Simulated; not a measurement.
K₂MgH₄:
Space group I4/mmm (No. 139); a = b = 4.0216 Å, c = 13.5592 Å, α = β = γ = 90.00°

```csv
atom,site,symmetry,x,y,z
K,4e,4mm,0.0000,0.0000,0.3562
Mg,2a,4/mmm,0.0000,0.0000,0.0000
H,4c,mmm.,0.0000,0.5000,0.0000
H,4e,4mm,0.0000,0.0000,0.1477
```
(The calculation used a cell of 7 atoms; values per cell refer to that cell.)

Relaxed at zero pressure with DFT-HSE06 with PAW potentials.

Question: The volume is raised by 9 % and shape and atoms relax at that volume. What pressure results, and how do the axes share the change?

Answer: -1.6 GPa; a 2.2 %, b 2.2 %, c 4.3 %; the energy rises by 8 meV/atom.

Question: The gap sampled on the k-mesh is 4.50 eV before. And after?

Answer: 4.29 eV.

Question: Give the new structure.

Answer: 
Space group I4/mmm (No. 139); a = b = 4.112 Å, c = 14.139 Å, α = β = γ = 90.00°

```tsv
atom	site	symmetry	x	y	z
K	4e	4mm	0.0000	0.0000	0.3605
Mg	2a	4/mmm	0.0000	0.0000	0.0000
H	4c	mmm.	0.0000	0.5000	0.0000
H	4e	4mm	0.0000	0.0000	0.1428
```

The phase is kept; no other phase was compared at this pressure.

The workflow started from a Materials Project entry (that database holds measured and hypothetical structures alike); the Crystallography Open Database files this formula in space group No. 139, but the cells were not matched. Whether it is the stable phase at ambient conditions was not checked. The cell was relaxed with HSE06 under the symmetry of its start; its stability against distortions is not shown here.

Potentials: the later of the program's two PAW sets.
